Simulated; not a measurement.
TlI (CsCl type, space group No. 221) at seven volumes, LDA (plane waves, PAW), scaled uniformly. One row is withheld.

```
V (Å³/atom)  P (GPa)
-----------  -------
30.515             ?
31.521          2.04
32.527          0.93
33.533          0.00
34.539         -0.77
35.545         -1.41
36.551         -1.95
```

Q: Fit the shown pressures and predict the withheld one.

A: P = (3/2)B₀(x^(7/2) − x^(5/2))[1 + (3/4)(B′ − 4)(x − 1)] with x = (V₀/V)^(2/3). Least squares on the six rows gives V₀ = 33.536 Å³/atom, B₀ = 28.1 GPa, B′ = 5.07. At V = 30.515, x = 1.0650 and P = 3.37 GPa. The run itself gave 3.39 GPa.

Space group Pm-3m (CsCl type). The workflow started from a Materials Project entry (that database holds measured and hypothetical structures alike); the Crystallography Open Database files this formula in space group No. 221, but the cells were not matched. Whether it is the stable phase at ambient conditions was not checked. Symmetry was held in the LDA relaxation; whether a distortion lowers the energy is not shown. Spin–orbit coupling is left out wherever it is not named.

Potentials: the later of the program's two PAW sets.
